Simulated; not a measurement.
A starting guess for K$_{2}$S:

```yaml
crystal:
  lattice:
    - [0.00000, 3.69550, 3.69550]
    - [3.69550, 0.00000, 3.69550]
    - [3.69550, 3.69550, 0.00000]
  atoms:
    - { symbol: K, position: [0.25000, 0.25000, 0.25000] }
    - { symbol: K, position: [0.75000, 0.75000, 0.75000] }
    - { symbol: S, position: [0.00000, 0.00000, 0.00000] }
```

Q: What pressure does plane-wave PAW PBEsol find here?

A: -0.4 GPa.

Q: Cell and atoms are relaxed under the start's symmetry. What changes?

A: The volume shrinks by 2.2 % and the energy changes by -1 meV/atom; space group Fm-3m. Structure at the end of this first relaxation, on a coarse k-mesh:
```yaml
crystal:
  lattice:
    - [0.00000, 3.66791, 3.66791]
    - [3.66791, 0.00000, 3.66791]
    - [3.66791, 3.66791, 0.00000]
  atoms:
    - { symbol: K, position: [0.25000, 0.25000, 0.25000] }
    - { symbol: K, position: [0.75000, 0.75000, 0.75000] }
    - { symbol: S, position: [0.00000, 0.00000, 0.00000] }
```

Symmetry was held in the PBEsol relaxation.

Potentials: the later of the program's two PAW sets.
